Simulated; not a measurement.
Relaxed candidate structures of SrTiO$_{3}$:

A. R-3c, hexagonal axes (No. 167), hR10, AFLOW prototype ABC3_hR10_167_a_b_e (as in LiNbO3); a = b = 5.5048 Å, c = 13.4440 Å, α = β = 90.00°, γ = 120.00°; Sr 6a (0.000, 0.000, 0.250); Ti 6b (0.000, 0.000, 0.000); O 18e (0.527, 0.527, 0.250); non-magnetic

B. P6₃mc (No. 186), hP10; a = b = 3.4867 Å, c = 12.9846 Å, α = β = 90.00°, γ = 120.00°; O 2b (0.667, 0.333, 0.287); O 2a (0.000, 0.000, 0.143); O 2a (0.000, 0.000, 0.427); Sr 2b (0.333, 0.667, 0.030); Ti 2a (0.000, 0.000, 0.284); non-magnetic

C. P6₃/mmc (No. 194), hP10; a = b = 5.489 Å, c = 4.999 Å, α = β = 90.00°, γ = 120.00°; Sr 2d (0.667, 0.333, 0.250); Ti 2a (0.000, 0.000, 0.000); O 6h (0.158, 0.315, 0.250); non-magnetic

D. P2₁ (No. 4), mP10; a = 5.494 Å, b = 5.279 Å, c = 6.253 Å, α = γ = 90.00°, β = 109.19°; O 2a (0.318, 0.016, 0.583); O 2a (0.719, 0.021, 0.474); O 2a (0.201, 0.176, 0.134); Sr 2a (0.050, 0.298, 0.740); Ti 2a (0.423, 0.250, 0.399); non-magnetic

### Question
Rank these by energy per atom (lowest first), as PBEsol (plane waves to 420 eV, PAW, scalar-relativistic) gives it.

### Answer
A (reference), D (+0.101 eV/atom), C (+0.273 eV/atom), B (+0.374 eV/atom)

### Question
Give each candidate's band gap.

### Answer
No candidate is metallic. A: 2.00 eV (no spin-orbit coupling); B: 1.02 eV (no spin-orbit coupling); C: 1.54 eV (no spin-orbit coupling); D: 3.85 eV (no spin-orbit coupling).

1 run with a doubtful electronic state, a coarser numerical grid, an end not at rest or a source that can't be used is left out. 1 generated cell of layers, chains or molecules, poorly bound without dispersion, is left out. Each run could gain symmetry but not lose that of its start, so entries can be saddle points. All four are generated, hypothetical cells; A is a perovskite with tilted octahedra. The known phases of SrTiO$_{3}$, cubic Pm-3m and low-temperature tetragonal I4/mcm, are not among the candidates. Each structure is listed in the lowest spin state found for it. Energies are at zero temperature and pressure, without zero-point motion. Each cell has its own k-point mesh; energy differences are given only to the digits this allows. No spin polarisation in the result. Gaps of cells over 8 atoms come from the SCF mesh and high-symmetry points alone.
